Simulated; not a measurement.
PbF$_{4}$:
```yaml
crystal:
  lattice:
    - [-2.18916, 2.18916, 4.45754]
    - [2.18916, -2.18916, 4.45754]
    - [2.18916, 2.18916, -4.45754]
  atoms:
    - { symbol: Pb, position: [0.00000, 0.00000, 0.00000] }
    - { symbol: F, position: [0.77703, 0.77703, 0.00000] }
    - { symbol: F, position: [0.22297, 0.22297, 0.00000] }
    - { symbol: F, position: [0.50000, 0.00000, 0.50000] }
    - { symbol: F, position: [0.00000, 0.50000, 0.50000] }
```

Relaxed with PBE. Special points in fractions of this cell's reciprocal vectors: Γ (0.000, 0.000, 0.000); X (0.000, 0.000, 0.500); P (0.250, 0.250, 0.250); N (0.000, 0.500, 0.000); M (0.500, 0.500, -0.500); S (0.310, 0.690, -0.310); S0 (-0.310, 0.310, 0.310); R (-0.121, 0.121, 0.500); G (0.500, 0.500, -0.121).

### Question
List the band energies nearest the valence-band maximum at these points for DFT-PBE with PAW potentials.

### Answer
In eV from the valence-band maximum; about four levels below and three above (degenerate sets whole), none deeper than 8.9 eV; … stands for higher levels left out; points with the same levels are listed once.

```tsv
k	below	above
Γ	-0.71 -0.71 -0.25 -0.25	2.04 10.43 …
X	-0.45 -0.34 -0.28 0.00	5.01 8.37 …
P	-0.54 -0.52 -0.09 -0.09	5.01 …
N	-0.56 -0.53 -0.38 -0.23	3.75 8.61 …
M	-0.68 -0.68 -0.12 -0.12	2.57 9.61 …
S	-0.59 -0.57 -0.31 -0.13	3.53 9.07 …
R	-0.59 -0.30 -0.28 -0.02	4.46 8.91 …
```

Space group I4/mmm. The workflow started from a Materials Project entry (that database holds measured and hypothetical structures alike); the Crystallography Open Database files this formula in space group No. 139, but the cells were not matched. Whether it is the stable phase at ambient conditions was not checked. Symmetry was held in the PBE relaxation; whether a distortion lowers the energy is not shown. The volume lies over 15 % above that of the usual cell of this phase: another minimum, or an error of the functional. A crystal of weakly bound layers computed without a dispersion correction: the cell and the soft elastic constants depend strongly on that. Scalar-relativistic: spin–orbit coupling is off unless named, which matters more the heavier the elements.

Potentials: the later of the program's two PAW sets.
